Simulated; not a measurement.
# Data sheet: B$_{3}$HN$_{3}$ (DFT)

B3HN3:
```cif
data_H4B12N12
_chemical_formula_sum 'N12 B12 H4'
_space_group_name_H-M_alt 'Cmc21'
_space_group_IT_number 36
_space_group_name_Hall 'C 2c -2'
_cell_length_a 7.54216
_cell_length_b 4.34500
_cell_length_c 6.82708
_cell_angle_alpha 90.000
_cell_angle_beta 90.000
_cell_angle_gamma 90.000
loop_
_space_group_symop_operation_xyz
  'x, y, z'
  '-x, -y, z+1/2'
  '-x, y, z'
  'x, -y, z+1/2'
  'x+1/2, y+1/2, z'
  '-x+1/2, -y+1/2, z+1/2'
  '-x+1/2, y+1/2, z'
  'x+1/2, -y+1/2, z+1/2'
loop_
_atom_site_label
_atom_site_type_symbol
_atom_site_symmetry_multiplicity
_atom_site_Wyckoff_symbol
_atom_site_fract_x
_atom_site_fract_y
_atom_site_fract_z
_atom_site_occupancy
N1 N 4 a 0.00000 0.13963 0.46906 1
N2 N 8 b 0.33151 0.13676 0.48900 1
B1 B 4 a 0.00000 0.19248 0.02251 1
B2 B 8 b 0.16907 0.30733 0.48336 1
H1 H 4 a 0.00000 0.13897 0.22292 1
```
(The calculation used a cell of 14 atoms; values per cell refer to that cell.)

Space group Cmc2_1 (No. 36); conventional cell a = 7.542 Å, b = 4.345 Å, c = 6.827 Å, α = β = γ = 90.00°.

Method: r²SCAN+D4 in a plane-wave PAW code. Geometry: relaxed at this level of theory. Other levels are named where they apply.

**Cell and energy**

```json
{
 "volume_per_atom": "7.99 Å³",
 "density": "2.24 g/cm³",
 "Formation energy from the elements (no fitted shifts)": "-0.88 eV/atom"
}
```

**Electronic structure**

```json
{
  "electronic_character": "metallic (no gap)",
  "Density of states at the Fermi level": "0.07 states/eV per atom (mean over ±0.08 eV)"
}
```

**Magnetism**

```json
{
 "magnetic_order": "non-magnetic (starting moments vanished)"
}
```

**Mechanics**

```json
{
 "Bulk modulus (Birch–Murnaghan fit)": "74.7 GPa",
 "Pressure derivative B′": "7.5"
}
```

**Charges**

```json
{
 "bader_charges": "N -2.24 to -2.06, B +2.12 to +2.30, H -0.17 e"
}
```

The cell is a constructed one: a structure type filled with these elements; neither database checked (COD, Materials Project) lists it. Its standing as an ambient phase is unchecked. The r²SCAN+D4 relaxation kept the symmetry of its start; its stability against distortions is not shown here. The workflow began spin-polarised and lost its moments. The references are the lowest solids computed at this level, not always the standard phases (solids in place of the gases).

Potentials: the later of the program's two PAW sets.
